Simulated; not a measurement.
Clean, relaxed (111) surface of NaCl, space group Fm-3m (No. 225) (top face towards +c; atoms held fixed, by place in the list: 1, 2, 3):

```xyz
6
Lattice="3.9602 0.0000 0.0000 -1.9801 3.4296 0.0000 0.0000 0.0000 25.0837" Properties=species:S:1:pos:R:3 pbc="T T T"
Cl    0.0000    2.2864    8.5000
Na    1.9801    1.1432   10.1167
Cl    0.0000    0.0000   11.7335
Na    0.0000    2.2864   13.0758
Cl    1.9801    1.1432   15.0641
Na    0.0000    0.0000   16.3985
```

Level of theory: DFT PBEsol, scalar-relativistic, plane waves, PAW. Cutoff 420 eV; k points 9×9×1 on the computed 6-atom cell (Γ-centred); Gaussian smearing, width 0.05 eV; no spin polarisation. The cell repeats along c with a dipole correction in the vacuum.

CO is put at the bridge (Na-Na) at (0.50, 0.00) site, one adsorbate per 13.6 Å², and relaxed. E_ads counts from the clean slab and the free adsorbate (spin-polarised where it has unpaired electrons); negative means bound. Heights count from the highest slab atom after relaxation. Bonded neighbours lie within 1.25 times the sum of covalent radii (1.35 for H) and, on that scale, within 12 % of the closest. With the adsorbate the cell is lengthened along c to keep the vacuum.

Task: How strongly does it bind, and where does its anchoring atom end?

Result: -0.42 eV; at (0.34, 0.68), 3 bonded neighbours (Na).

Task: How high does its anchoring atom sit over the highest slab atom, and what is the shortest contact with the surface?

Result: 1.92 Å; C–Na 2.97 Å.

Task: The clean face has a work function of 2.97 eV. How does the adsorbate change it?

Result: By +0.79 eV.

Task: Does the adsorbate stay in one piece?

Result: Yes.

Each end is the local minimum or symmetric point that its start leads to. This ideal cut is polar: the work functions of its two faces differ by 5.6 eV. Real polar faces reconstruct or get covered, and then bind electron donors or acceptors far more weakly.

Spin polarisation was left out, and a magnetic state may lie lower.

Wall-clock times, where recorded: PBEsol cell relaxation (2 atoms), 8.3 s on one thread of Arm Neoverse N1; PBEsol relaxation (5 runs, 2 to 8 atoms), 25 s to 5.4 min each on one thread (processor not recorded). The times give a sense of scale, and aren't a controlled comparison. Some hosts were shared, so the times are rough. The program was a development build.
